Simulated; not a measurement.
# Sr₅Ti₂N₆ — ⁸⁷Sr NMR of the central transition

Cell: a computed structure from the Materials Project (it need not be an observed phase).

```cif
data_Sr5Ti2N6
_symmetry_space_group_name_H-M 'C2/c'
_symmetry_Int_Tables_number 15
_cell_length_a 10.6054
_cell_length_b 6.8529
_cell_length_c 13.5960
_cell_angle_alpha 90.000
_cell_angle_beta 102.006
_cell_angle_gamma 90.000
loop_
_atom_site_label
_atom_site_type_symbol
_atom_site_symmetry_multiplicity
_atom_site_Wyckoff_symbol
_atom_site_fract_x
_atom_site_fract_y
_atom_site_fract_z
Sr1 Sr 8 f 0.5391 0.2375 0.0016
Sr5 Sr 8 f 0.1560 0.8787 0.7219
Sr9 Sr 4 e 0.5000 0.8559 0.7500
Ti Ti 8 f 0.7759 0.1085 0.5712
N15 N 8 f 0.9445 0.0137 0.6238
N19 N 8 f 0.6476 0.0247 0.6439
N23 N 8 f 0.2885 0.8940 0.5744
```

One atom of each set is listed; the run and its k-mesh use a cell of 26 atoms with edges of 6.31, 6.31, 13.60 Å.

The numbers come from a DFT calculation (r2SCAN, plane waves and PAW, scalar-relativistic, 500 eV cutoff, Γ-centred 5×5×2 k-points, Fermi–Dirac smearing 0.02 eV).

⁸⁷Sr has I = 9/2 and Q = 305.0 mb (Pyykkö 2018); at 21.1 T its Larmor frequency is ν₀ = 39.1 MHz. Only the quadrupole interaction is simulated: positions count from each site's isotropic chemical shift, and shift anisotropy, dipolar and J coupling are left out.

Task: What does the ⁸⁷Sr spectrum (static powder) show for each site?

Result: 

```json
{"site": "Sr1", "first shell": "4 N at 2.58–2.89 Å; also 2 N at 3.15–3.28 Å", "C_Q (MHz)": "-57.6", "η": "0.88", "P_Q (MHz)": "64.6", "δ_QIS (ppm)": "-3802", "breadth (kHz)": "1110"}
{"site": "Sr5", "first shell": "5 N at 2.53–2.71 Å", "C_Q (MHz)": "82.7", "η": "0.50", "P_Q (MHz)": "86.1", "δ_QIS (ppm)": "-6749", "breadth (kHz)": "1838"}
{"site": "Sr9", "first shell": "6 N at 2.61–2.93 Å", "C_Q (MHz)": "-36.5", "η": "0.00", "P_Q (MHz)": "36.5", "δ_QIS (ppm)": "-1214", "breadth (kHz)": "247"}
```

δ_QIS = −(ν_Q²/30ν₀²)[I(I+1) − 3/4](1 + η²/3) × 10⁶ ppm with ν_Q = 3|C_Q|/[2I(2I−1)]; it falls as 1/B₀² in ppm, and the breadth as 1/B₀ in kHz.

Without spin–orbit coupling (the program notes it for Sr) the gradients can shift by some per cent, and by up to a factor of two, as the program warns.

Cost: the run behind this (26 atoms in its input) took 2.4 min on 2 threads of Arm Neoverse V1, with a peak memory of 2.5 GiB. The command was `dft run input.yaml --threads 2 --pin off --max-ram 5120MiB --backend cpu --events-out ev --progress --plain --runs-dir out`. The host was shared with other jobs. The program was a development build.
